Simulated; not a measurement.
A starting guess for Y$_{2}$Si:

```
CELL_PARAMETERS angstrom
      5.07894     0.00000     0.00000
      0.00000     5.07894     0.00000
      0.00000     0.00000     7.74969
ATOMIC_POSITIONS crystal
  Y  0.00000 0.00000 0.00000
  Y  0.50000 0.50000 0.00000
  Y  0.50000 0.00000 0.27000
  Y  0.00000 0.50000 0.73000
  Si 0.50000 0.00000 0.70000
  Si 0.00000 0.50000 0.30000
```

Task: What pressure and largest force component does PBE in a plane-wave PAW code find here?

Result: -5.6 GPa and 3.19 eV/Å.

Task: Cell and atoms are relaxed under the start's symmetry. What changes?

Result: The volume shrinks by 24.0 % and the energy changes by -843 meV/atom; space group P4/nmm. Structure at the end of this first relaxation, on a coarse k-mesh:
```
CELL_PARAMETERS angstrom
      4.35539     0.00000     0.00000
      0.00000     4.35539     0.00000
      0.00000     0.00000     8.00580
ATOMIC_POSITIONS crystal
  Y  0.00000 0.00000 0.00000
  Y  0.50000 0.50000 0.00000
  Y  0.50000 0.00000 0.35872
  Y  0.00000 0.50000 0.64128
  Si 0.50000 0.00000 0.72778
  Si 0.00000 0.50000 0.27222
```

The cell is a constructed one: a structure type filled with these elements; neither database checked (COD, Materials Project) lists it. Whether it is the stable phase at ambient conditions was not checked. The cell was relaxed with PBE under the symmetry of its start; its stability against distortions is not shown here. The run is not spin-polarised.

Potentials: the later of the program's two PAW sets.
